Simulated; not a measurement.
KNbO3 (cubic perovskite)

```
CELL_PARAMETERS angstrom
      3.99619     0.00000     0.00000
      0.00000     3.99619     0.00000
      0.00000     0.00000     3.99619
ATOMIC_POSITIONS crystal
  K  0.00000 0.00000 0.00000
  Nb 0.50000 0.50000 0.50000
  O  0.00000 0.50000 0.50000
  O  0.50000 0.50000 0.00000
  O  0.50000 0.00000 0.50000
```

The slice is a {110} plane (indices of the conventional cell) through the point (0.500, 0.500, 0.500) (fractional), spanned by u = [100] and v = [011] in vectors of this cell: u (4.00 Å) and v (5.65 Å, at 90° to u). It covers one period; positions are fractions (u, v).

Method: r2SCAN (plane waves to 500 eV, PAW, scalar-relativistic). k mesh 8×8×8. These are valence fields of a PAW run, semicore shells included where kept as valence: close to a nucleus they are smooth pseudo fields. KNbO3 is run without spin polarisation. KNbO3 was relaxed with its symmetry unable to fall. This is a high-temperature form of KNbO3.

Question: Around which element is the density of the lowest conduction band (whole band as if filled, smooth part) largest on this plane?

Answer: Nb. Mean over a disc round each atom, of radius 0.45 times the shortest bond: Nb 0.184, O 0.022, K 0.001 e/Å³.

Question: Around which element is the density of the highest valence band (whole band, smooth part) largest on this plane?

Answer: O. Mean over a disc round each atom, of radius 0.45 times the shortest bond: O 0.109, Nb 0.005, K 0.001 e/Å³.

Question: What is the valence density on the shortest Nb–O line in this plane (2.00 Å), at its minimum between the atoms?

Answer: 0.83 e/Å³.

Question: Predict the map of the electron localisation function (ELF) on the slice.

Answer: 
```
|xxx8732698xxxx8962378xx|
|xx886226998xx899622688x|
|99874115899999985114789|
|88752114789999874112578|
|44310012577887752100134|
|11000001244554421000001|
|00000000001111000000000|
|00000000000000000000000|
|00000000000110000000000|
|00000000135555310000000|
|00000002688998862000000|
|00000026899999986200000|
|00000158999999998510000|
|00000379999xx9999730000|
|0000148999xxxx999841000|
|0000158999xxxx999851000|
|0000148999xxxx999841000|
|00000379999xx9999730000|
|00000158999999998510000|
|00000026899999986200000|
|00000002688998862000000|
|00000000135555310000000|
|00000000000110000000000|
|00000000000000000000000|
|00000000001111000000000|
|11000001244554421000001|
|44310012577887752100134|
|88752114789999874112578|
|99874115899999985114789|
|xx886226998xx899622688x|
|xxx8732698xxxx8962378xx|
|xxx8842698xxxx8962488xx|
```
Scale: ten equal steps from 0.01 (start of '0') to 0.88 (end of '9'), in the order '0123456789'. Values: electron localisation function (ELF). The map has 23 points along u (one character each, u = 0 at the left) and 32 along v (v = 0 in the bottom row). Points within 0.4 Å of a nucleus are blanked (x), as the pseudised field means little there.
